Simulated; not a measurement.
Data:

ZrO2:
Space group P4₂/nmc, origin choice 1 (No. 137); a = b = 3.5575 Å, c = 5.1132 Å, α = β = γ = 90.00°

| atom | site | symmetry | x | y | z |
|---|---|---|---|---|---|
| Zr | 2a | -4m2 | 0.0000 | 0.0000 | 0.0000 |
| O | 4d | 2mm. | 0.5000 | 0.0000 | 0.2066 |

This is the LDA-relaxed structure.

### Question
All from LDA in a plane-wave PAW code, unless another level is named. Predict the electron effective mass.

### Answer
0.55, 0.55, 2.1 mₑ (principal values).

### Question
Give the weight of the valence-edge state by species (Voronoi cells).

### Answer
O 96 %, Zr 4 %.

### Question
What about the conduction-band minimum?

### Answer
at Γ.

Space group P4_2/nmc. This is a known high-temperature phase of the composition, computed here at zero pressure and temperature. Symmetry was held in the LDA relaxation; its stability against distortions is not shown here. The run is not spin-polarised. Spin–orbit coupling is left out wherever it is not named.

Potentials: the earlier of the program's two PAW sets. The files were generated under PBE; for other functionals the program regenerates the frozen cores, and for LDA and PBEsol the local potential too.

Edges and masses are those of Kohn–Sham bands, whose gap is no quasiparticle gap.
